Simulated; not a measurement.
Nb2H2NO2:
```xyz
7
Lattice="2.9589 0.0000 0.0000 -1.4794 2.5624 0.0000 0.0000 0.0000 42.0000" Properties=species:S:1:pos:R:3 pbc="T T F"
H      0.0000     1.7083    17.1986
O      0.0000     1.7083    18.1787
Nb     1.4794     0.8541    19.6104
N      0.0000     0.0000    21.0000
Nb     0.0000     1.7083    22.3896
O      1.4794     0.8541    23.8213
H      1.4794     0.8541    24.8014
```
Free-standing layer in the xy plane with vacuum along z and no interaction between images.

Relaxed with PBE.

Q: All from the unnamed program at the PBE level (PAW), unless another level is named. Give the electronic character.

A: metallic.

Q: Give the gap with spin–orbit coupling.

A: none.

Q: Give the work function.

A: 2.26 eV.

Space group P-3m1 (M2XT2 MXene (fcc sites)-type). The layer was typed in or built on a layer type; whether it exists free-standing was not checked. The PBE relaxation kept the symmetry of its start; its stability against distortions is not shown here. The workflow began spin-polarised and lost its moments. Spin–orbit coupling is left out wherever it is not named.

Potentials: the later of the program's two PAW sets.
